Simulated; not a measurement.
C$_{3}$H:
```xyz
8
Lattice="2.5158 0.0000 0.0000 -1.2579 2.1788 0.0000 0.0000 0.0000 40.0000" Properties=species:S:1:pos:R:3 pbc="T T F"
C      0.0000     0.0000    17.7111
C      0.0000     1.4525    18.1978
C      0.0000     1.4525    19.7443
C      1.2579     0.7263    20.2557
C      1.2579     0.7263    21.8022
C      0.0000     0.0000    22.2889
H      0.0000     0.0000    16.6088
H      0.0000     0.0000    23.3912
```
The layer is periodic in x and y and isolated along z.

Relaxed with r²SCAN+D4. The unnamed program at the r²SCAN+D4 level (PAW) gives a gap of 3.29 eV.

Problem. What gap does HSE06 give on the same cell (PAW)?

Solution. 3.61 eV, 0.33 eV more. The hybrid was solved on a coarser mesh and at special points; its gap is the smallest among all of these.

Cost on shared cores: the r²SCAN+D4 run (SCF on a 18×18×1 mesh, then bands and DOS) about 100 core-seconds (a rough figure), the HSE06 run (SCF on 9×9×1, then a few points) very roughly 4 core-minutes; the tasks are unlike.

Space group P-3m1 (diamond (111) sheet of 3 bilayers). The layer was typed in or built on a layer type; whether it exists free-standing was not checked. The r²SCAN+D4 relaxation kept the symmetry of its start; its stability against distortions is not shown here.

Potentials: the later of the program's two PAW sets.
